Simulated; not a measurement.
As:
```yaml
crystal:
  lattice:
    - [3.67783, 0.00000, 0.00000]
    - [0.00000, 4.77506, 0.00000]
    - [0.00000, 0.00000, 31.00000]
  atoms:
    - { symbol: As, position: [0.00000, 0.92788, 0.53860] }
    - { symbol: As, position: [0.50000, 0.42788, 0.46140] }
    - { symbol: As, position: [0.50000, 0.57212, 0.53860] }
    - { symbol: As, position: [0.00000, 0.07212, 0.46140] }
```
The layer is periodic in x and y and isolated along z.

In-plane strain on the PBE-relaxed layer, atoms relaxed; PBE in a plane-wave PAW code. Band edges on the k-mesh, from the upper vacuum level. Strained cells keep their symmetry and size, so buckling under compression is not allowed; words on stability below refer to the unstrained layer.

```tsv
strain x / y (%)	ΔE (meV/atom)	tension xx (N/m)	tension yy (N/m)	thickness (Å)	VBM (eV)	CBM (eV)
-4 / -4	___	___	___	___	___	___
-2 / -2	7.1	-1.89	-0.85	2.41	-4.44	-3.91
-1 / 0	___	___	___	___	___	___
0 / -1	0.3	-0.21	-0.18	2.40	-4.57	-3.82
0 / 0	0.0	-0.01	-0.01	2.39	-4.65	-3.81
0 / 1	0.2	0.17	0.16	2.39	-4.73	-3.80
1 / 0	0.8	0.62	0.18	2.39	-4.67	-3.79
2 / 2	6.0	1.49	0.61	2.38	-4.84	-3.90
4 / 4	22.6	2.65	1.04	2.36	-4.92	-4.07
```

**Question.** Complete the blanks.

**Answer.** 
- -4 / -4, ΔE (meV/atom): 30.5
- -4 / -4, tension xx (N/m): -4.24
- -4 / -4, tension yy (N/m): -1.99
- -4 / -4, thickness (Å): 2.42
- -4 / -4, VBM (eV): -4.21
- -4 / -4, CBM (eV): -4.02
- -1 / 0, ΔE (meV/atom): 0.9
- -1 / 0, tension xx (N/m): -0.69
- -1 / 0, tension yy (N/m): -0.20
- -1 / 0, thickness (Å): 2.40
- -1 / 0, VBM (eV): -4.63
- -1 / 0, CBM (eV): -3.85

Space group Pmna (puckered, black-phosphorus type, centrosymmetric and so not polar). The layer was typed in or built on a layer type; whether it exists free-standing was not checked. The cell was relaxed with PBE under the symmetry of its start; its stability against distortions is not shown here. Spin–orbit coupling is left out wherever it is not named.

Potentials: the later of the program's two PAW sets.

Edges and masses are those of Kohn–Sham bands, whose gap is no quasiparticle gap.
